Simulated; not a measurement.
LaFeAsO (space group P4/nmm)

```
CELL_PARAMETERS angstrom
      3.96641     0.00000     0.00000
      0.00000     3.96641     0.00000
      0.00000     0.00000     8.47636
ATOMIC_POSITIONS crystal
  La 0.00000 0.50000 0.14689
  La 0.50000 0.00000 0.85311
  Fe 0.00000 0.00000 0.50000
  Fe 0.50000 0.50000 0.50000
  As 0.00000 0.50000 0.63898
  As 0.50000 0.00000 0.36102
  O  0.00000 0.00000 0.00000
  O  0.50000 0.50000 0.00000
```

This relaxed cell (volume V₀) is scaled evenly in all directions, its shape held. The atoms relax within the cell's symmetry.

The numbers are results of PBEsol (plane waves to 420 eV, PAW, scalar-relativistic), not measurements. k mesh 10×10×5 (Γ-centred), Fermi-Dirac smearing 0.05 eV. E stands for the smeared free energy. With the shape held, the modulus is that of even scaling; a crystal free to change shape is softer. LaFeAsO is run without spin polarisation and with no Hubbard U. LaFeAsO was relaxed with its symmetry unable to fall. The relaxation of LaFeAsO began in P2_1/c and ended in this group. ΔE is measured from the relaxed starting cell. The last digit holds for this mesh only.

| V (Å³/atom) | ΔE (meV/atom) |
|---|---|
| 15.669 | 22.3 |
| 15.836 | 15.2 |
| 16.002 | 9.5 |
| 16.169 | 5.3 |
| 16.336 | 2.3 |
| 16.503 | 0.6 |
| 16.669 | 0.0 |
| 16.836 | 0.5 |
| 17.003 | 2.1 |
| 17.169 | 4.7 |
| 17.336 | 8.3 |
| 17.503 | 12.7 |
| 17.669 | 17.9 |

Problem. What is the fitted pressure derivative B₀′?

Solution. 4.5.

Problem. What bulk modulus at fixed cell shape B₀ follows from a third-order Birch-Murnaghan fit?

Solution. 106 GPa.

(A scan under strain: stresses follow from slopes of the energy per volume, elastic moduli from its curvatures.)
